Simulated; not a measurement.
# Data sheet: InPt$_{3}$ (DFT)

InPt3:
```xyz
4
Lattice="4.0490 0.0000 0.0000 0.0000 4.0490 0.0000 0.0000 0.0000 4.0490" Properties=species:S:1:pos:R:3 pbc="T T T"
In     0.0000     0.0000     0.0000
Pt     0.0000     2.0245     2.0245
Pt     2.0245     0.0000     2.0245
Pt     2.0245     2.0245     0.0000
```

Space group Pm-3m (No. 221), Cu3Au type; conventional cell a = 4.049 Å, b = 4.049 Å, c = 4.049 Å, α = 90.00°, β = 90.00°, γ = 90.00°.

Method: PBE (plane waves, PAW). The cell and atoms are relaxed at this level. Other levels are named where they apply.

Cell and energy:

```json
{
  "volume_per_atom": "16.60 Å³",
  "density": "17.51 g/cm³",
  "Formation energy from the elements (no fitted shifts)": "-0.36 eV/atom"
}
```

Electronic structure:

```json
{
 "electronic_character": "metallic (no gap)",
 "Density of states at the Fermi level": "0.87 states/eV per atom (mean over ±0.08 eV)"
}
```

The first step of the workflow began from a Materials Project structure, measured or hypothetical; the Crystallography Open Database files this formula in space group No. 221, but the cells were not matched. Whether it is the stable phase at ambient conditions was not checked. Symmetry was held in the PBE relaxation; whether a distortion lowers the energy is not shown. The run is not spin-polarised. The references are the lowest solids computed at this level, not always the standard phases. Spin–orbit coupling is left out wherever it is not named.

Potentials: the later of the program's two PAW sets.
